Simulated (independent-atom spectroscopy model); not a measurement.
## X-ray reflectivity of C / InP

Model calculation of the specular X-ray reflectivity by Parratt recursion with Névot-Croce roughness and Henke factors; no beam divergence or background; θ is the grazing angle of incidence, not 2θ. Photon energy 8047.8 eV; layers from the top.

```csv
layer,density (g/cm³),thickness (nm),roughness of its top (nm)
C,1.94,3.16,0.46
InP,4.81,substrate,0.84
```

```
θ (°)  log₁₀ R
  0.1    -0.01
 0.15    -0.03
  0.2    -0.04
 0.25    -0.08
  0.3    -0.36
 0.35    -1.12
  0.4    -1.62
 0.45    -2.04
  0.5    -2.43
 0.55    -2.82
  0.6    -3.25
 0.65    -3.75
  0.7    -4.42
 0.75    -5.96
  0.8    -5.17
 0.85    -4.59
  0.9    -4.35
 0.95    -4.24
    1    -4.18
 1.05    -4.16
  1.1    -4.18
 1.15    -4.21
  1.2    -4.26
 1.25    -4.32
  1.3    -4.40
 1.35    -4.48
  1.4    -4.58
 1.45    -4.68
  1.5    -4.80
 1.55    -4.92
  1.6    -5.04
 1.65    -5.17
  1.7    -5.31
 1.75    -5.44
  1.8    -5.58
 1.85    -5.71
  1.9    -5.83
 1.95    -5.94
    2    -6.04
 2.05    -6.13
  2.1    -6.21
 2.15    -6.28
  2.2    -6.34
 2.25    -6.40
  2.3    -6.46
 2.35    -6.52
  2.4    -6.59
 2.45    -6.65
  2.5    -6.72
 2.55    -6.80
  2.6    -6.87
 2.65    -6.95
  2.7    -7.03
 2.75    -7.12
  2.8    -7.20
 2.85    -7.29
  2.9    -7.37
 2.95    -7.46
    3    -7.55
 3.05    -7.64
```

The reflectivity stays below one half from 0.3° on. Away from its ends the grid shows 1 minimum deeper than 0.02 in log₁₀ R, and log₁₀ R is -7.6 at 3.05°.
